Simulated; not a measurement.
Ta2NO2:
```
CELL_PARAMETERS angstrom
      3.11778     0.00000     0.00000
     -1.55889     2.70007     0.00000
      0.00000     0.00000    35.00000
ATOMIC_POSITIONS crystal
  O  0.33333 0.66667 0.43573
  Ta 0.66667 0.33333 0.46622
  N  0.00000 0.00000 0.50000
  Ta 0.33333 0.66667 0.53378
  O  0.66667 0.33333 0.56427
```
The layer is periodic in x and y and isolated along z.

Relaxed with r²SCAN+D4. Special points in fractions of this cell's reciprocal vectors: Γ (0.000, 0.000, 0.000); M (0.500, 0.000, 0.000); K (0.333, 0.333, 0.000).

List the band energies nearest the Fermi level at these points for plane-wave PAW r²SCAN+D4.

In eV from the Fermi level; about four levels below and three above (degenerate sets whole), none deeper than 8.9 eV; points with the same levels are listed once.

```csv
k,below,above
Γ,-4.21 -4.21 -1.31 -1.31 -0.39,1.53 1.53 2.17
M,-5.81 -4.93 -4.57 -2.37,1.35 1.89 1.96
K,-5.61 -5.61 -5.23 -5.23,0.09 0.12 0.12
```

Space group P-3m1 (M2XT2 MXene (fcc sites)-type). The layer was typed in or built on a layer type; whether it exists free-standing was not checked. The cell was relaxed with r²SCAN+D4 under the symmetry of its start; whether a distortion lowers the energy is not shown. The workflow began spin-polarised and lost its moments. Spin–orbit coupling is left out wherever it is not named.

Potentials: the later of the program's two PAW sets.
